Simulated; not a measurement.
SrSi:
```cif
data_Si2Sr2
_chemical_formula_sum 'Sr2 Si2'
_space_group_name_H-M_alt 'P 1'
_space_group_IT_number 1
_cell_length_a 6.17591
_cell_length_b 6.17591
_cell_length_c 4.04911
_cell_angle_alpha 90.000
_cell_angle_beta 90.000
_cell_angle_gamma 134.084
loop_
_space_group_symop_operation_xyz
  'x, y, z'
loop_
_atom_site_label
_atom_site_type_symbol
_atom_site_fract_x
_atom_site_fract_y
_atom_site_fract_z
_atom_site_occupancy
Sr1 Sr 0.36089 0.63911 0.75000 1
Sr2 Sr 0.63911 0.36089 0.25000 1
Si1 Si 0.06396 0.93604 0.75000 1
Si2 Si 0.93604 0.06396 0.25000 1
```

Relaxed with PBE.

Question: Tabulate the valence density and the electron localisation function along the shortest Sr–Si contact (3.26 Å), the unnamed program at the PBE level (PAW).

Answer: 

| distance from Sr (Å) | density (e/Å³) | ELF |
|---|---|---|
| 0.33 | 2.46 | 0.38 |
| 0.49 | 2.70 | 0.74 |
| 0.65 | 2.12 | 0.85 |
| 0.82 | 1.27 | 0.85 |
| 0.98 | 0.63 | 0.71 |
| 1.14 | 0.30 | 0.34 |
| 1.30 | 0.17 | 0.12 |
| 1.47 | 0.12 | 0.10 |
| 1.63 | 0.13 | 0.23 |
| 1.79 | 0.15 | 0.50 |
| 1.96 | 0.20 | 0.69 |
| 2.12 | 0.26 | 0.78 |
| 2.28 | 0.33 | 0.80 |
| 2.45 | 0.38 | 0.75 |
| 2.61 | 0.36 | 0.60 |
| 2.77 | 0.27 | 0.41 |
| 2.93 | 0.15 | 0.34 |

The density is the valence pseudo-density with augmentation charge, so density and ELF within about 1 Å of a nucleus are not all-electron values.

Space group Cmcm. The workflow started from a Materials Project entry (that database holds measured and hypothetical structures alike); the Crystallography Open Database files this formula in space group No. 63, but the cells were not matched. Whether it is the stable phase at ambient conditions was not checked. Symmetry was held in the PBE relaxation; of distortions, only those at the zone centre were tested.

Potentials: the later of the program's two PAW sets.
